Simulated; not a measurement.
A starting guess for Ge2Sb2Te5:

```yaml
crystal:
  lattice:
    - [4.22000, 0.00000, 0.00000]
    - [-2.11000, 3.65463, 0.00000]
    - [0.00000, 0.00000, 17.24000]
  atoms:
    - { symbol: Te, position: [0.00000, 0.00000, 0.00000] }
    - { symbol: Ge, position: [0.66667, 0.33333, 0.10600] }
    - { symbol: Ge, position: [0.33333, 0.66667, 0.89400] }
    - { symbol: Te, position: [0.33333, 0.66667, 0.20500] }
    - { symbol: Te, position: [0.66667, 0.33333, 0.79500] }
    - { symbol: Sb, position: [0.00000, 0.00000, 0.31700] }
    - { symbol: Sb, position: [0.00000, 0.00000, 0.68300] }
    - { symbol: Te, position: [0.66667, 0.33333, 0.42100] }
    - { symbol: Te, position: [0.33333, 0.66667, 0.57900] }
```

What pressure and largest force component does r²SCAN+D4 (plane waves, PAW) find here?

0.1 GPa and 0.72 eV/Å.

Cell and atoms are relaxed under the start's symmetry. What changes?

The volume grows by 2.1 % and the energy changes by -18 meV/atom; space group P-3m1. Structure at the end of this first relaxation, on a coarse k-mesh:
```yaml
crystal:
  lattice:
    - [4.24721, 0.00000, 0.00000]
    - [-2.12360, 3.67819, 0.00000]
    - [0.00000, 0.00000, 17.38216]
  atoms:
    - { symbol: Te, position: [0.00000, 0.00000, 0.00000] }
    - { symbol: Ge, position: [0.66667, 0.33333, 0.09850] }
    - { symbol: Ge, position: [0.33333, 0.66667, 0.90150] }
    - { symbol: Te, position: [0.33333, 0.66667, 0.19440] }
    - { symbol: Te, position: [0.66667, 0.33333, 0.80560] }
    - { symbol: Sb, position: [0.00000, 0.00000, 0.31086] }
    - { symbol: Sb, position: [0.00000, 0.00000, 0.68914] }
    - { symbol: Te, position: [0.66667, 0.33333, 0.40867] }
    - { symbol: Te, position: [0.33333, 0.66667, 0.59133] }
```

The r²SCAN+D4 relaxation kept the symmetry of its start. Spin–orbit coupling is left out wherever it is not named.

Potentials: the later of the program's two PAW sets.
